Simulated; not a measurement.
Computed with an electronic-structure code, DFT PBE, scalar-relativistic, plane waves, PAW. Settings: cutoff 420 eV, Γ-centred meshes spaced at most about 0.3 Å⁻¹, and about 0.25 Å⁻¹ or finer for metals (2π included), Gaussian smearing. No spin polarisation.

The zero of energy is the elements' standard structures at the same level; no fitted shifts are applied.

All energies are static (0 K, no zero-point motion).

The competitors are the elements and 6 reference phases of this chemical system (from databases or known types: Al2Cu, Al3Cu, Al3Cu2, Al4Cu9, AlCu, AlCu3), relaxed at the same level; other known phases may be missing.

Task: Propose a crystal containing Al and Cu that lies within 0.1 eV/atom of the hull of database phases or under it, and is metallic.

Result: AlCu₂, space group P6/mmm (No. 191), at -0.126 eV/atom against the elements, with no gap on its mesh. Around Al lie 2 Al at 2.59 Å and 12 Cu at 2.73 Å; around Cu lie 3 Cu at 2.41 Å, 2 Cu at 2.59 Å and 6 Al at 2.73 Å.

```cif
data_structure
_symmetry_space_group_name_H-M 'P6/mmm'
_symmetry_Int_Tables_number 191
_cell_length_a 4.1694
_cell_length_b 4.1694
_cell_length_c 2.5926
_cell_angle_alpha 90.000
_cell_angle_beta 90.000
_cell_angle_gamma 120.000
_cell_volume 39.03
loop_
_atom_site_label
_atom_site_type_symbol
_atom_site_symmetry_multiplicity
_atom_site_Wyckoff_symbol
_atom_site_fract_x
_atom_site_fract_y
_atom_site_fract_z
_atom_site_occupancy
Al1 Al 1 a 0.00000 0.00000 0.00000 1
Cu1 Cu 2 d 0.33333 0.66667 0.50000 1
```

The lowest competing mixture:

| phase | space group | source | share of atoms | ΔE_f (eV/atom) |
| --- | --- | --- | --- | --- |
| AlCu | P-1 (No. 2) | Materials Project | 0.1333 | -0.220 |
| Al4Cu9 | P-43m (No. 215) | Materials Project | 0.8667 | -0.217 |

The candidate lies 91 meV/atom above it. The candidate matches no cell in the subsets of the Crystallography Open Database and the Materials Project at hand. It is metastable at best. Whether it is a true minimum wasn't tested by phonons. Other answers may fit too; this one was computed.
